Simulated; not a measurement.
Data:

HgBr:
```yaml
crystal:
  lattice:
    - [-2.33390, 2.33390, 5.63191]
    - [2.33390, -2.33390, 5.63191]
    - [2.33390, 2.33390, -5.63191]
  atoms:
    - { symbol: Hg, position: [0.88548, 0.88548, 0.00000] }
    - { symbol: Hg, position: [0.11452, 0.11452, 0.00000] }
    - { symbol: Br, position: [0.65668, 0.65668, 0.00000] }
    - { symbol: Br, position: [0.34332, 0.34332, 0.00000] }
```

This is the r²SCAN+D4-relaxed structure. Cartesian axes are those of the cell as given.

Problem. All from r²SCAN+D4 in a plane-wave PAW code, unless another level is named. Predict the smallest direct gap on the standard path.

Solution. 2.97 eV.

Problem. And the band gap?

Solution. 2.33 eV (indirect).

Problem. Give the hole effective mass with spin–orbit coupling.

Solution. 0.49, 0.59, 9.2 mₑ (principal values).

Problem. What about the weight of the conduction-edge state by species (Voronoi cells)?

Solution. Hg 59 %, Br 41 %.

Problem. Predict the valence-band maximum.

Solution. off the standard path, at k = (0.099, -0.333, 0.333).

Problem. Give the conduction-band minimum.

Solution. on the Γ–M line, 62 % of the way from Γ (2 equivalent valleys).

Space group I4/mmm. The first step of the workflow began from a Materials Project structure, measured or hypothetical; the Crystallography Open Database files this formula in space group No. 139, but the cells were not matched. Its standing as an ambient phase is unchecked. Symmetry was held in the r²SCAN+D4 relaxation; whether a distortion lowers the energy is not shown. Scalar-relativistic: spin–orbit coupling is off unless named, which matters more the heavier the elements.

Potentials: the later of the program's two PAW sets.
